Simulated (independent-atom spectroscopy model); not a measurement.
Model calculation of the angle-resolved photoelectron peak ratio of a uniform film on a substrate, with effective attenuation lengths from TPP-2M inelastic mean free paths (nominal band gaps) corrected for elastic scattering by the single-scattering albedo, Dirac-Hartree-Slater cross sections, magic-angle geometry in the dipole approximation. Angles are from the surface normal. Film Sc (2.85 g/cm³) on Al₂O₃ (3.95 g/cm³), photon energy 1253.6 eV, peaks Sc 2p3/2 (film) and O 1s (substrate).

Attenuation lengths: 1.96 nm for the film peak in the film, 1.70 nm for the substrate peak in the film and 1.62 nm in the substrate.

Q: The model is R = R∞·[1 − exp(−d/(L_f cos θ))]/exp(−d/(L_s cos θ)), with L_f and L_s the lengths of the film and substrate peaks in the film, and R∞ = 0.9664 the ratio of the two bulk signals. How thick is the film?

```
emission angle (°)  film/substrate ratio
                 0                 0.206
                10                 0.210
                20                 0.221
                30                 0.243
                40                 0.280
                45                 0.308
                50                 0.345
                55                 0.396
```

A: d = 0.37 nm. At normal emission 1 − exp(−d/L_f) = 0.172 and exp(−d/L_s) = 0.804, which gives R ≈ 0.206.
